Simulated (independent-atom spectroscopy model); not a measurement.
# Ca₃Ru₂O₇: ion backscattering

Material: Ca₃Ru₂O₇, density 4.948 g/cm³ (from a DFT-relaxed cell). Calculated for a thin film: kinematic factor at the mean atomic weight, Rutherford cross section in the laboratory frame with L'Ecuyer screening, area = atoms × cross section. Energy loss, isotope splitting and nuclear resonances are left out, resolution is ideal, and atoms about as light as the ion give no peak.

Input settings:

```yaml
task: "rbs"
elements: ["Ca", "Ru", "O"]
counts: [3, 2, 7]
density: 4.948   # g/cm^3
ion: "Li"
ion_energy: 3.0   # MeV
scattering_angle: 150   # deg
```

Conditions: 3 MeV ⁷Li ions, scattering angle 150°.

| energy (keV) | assignment | relative intensity | kinematic factor | cross section (b/sr) |
| --- | --- | --- | --- | --- |
| 515 | O | 8.1 | 0.1716 | 0.0653 |
| 1550 | Ca | 29.8 | 0.5166 | 0.562 |
| 2314 | Ru | 100.0 | 0.7714 | 2.83 |

Q: How do the shares of the listed intensity compare with the atomic fractions?

A: Ru: 72.6 % of the intensity, 16.7 % of the atoms; Ca: 21.6 % of the intensity, 25.0 % of the atoms; O: 5.9 % of the intensity, 58.3 % of the atoms. The Rutherford cross section grows roughly as Z².
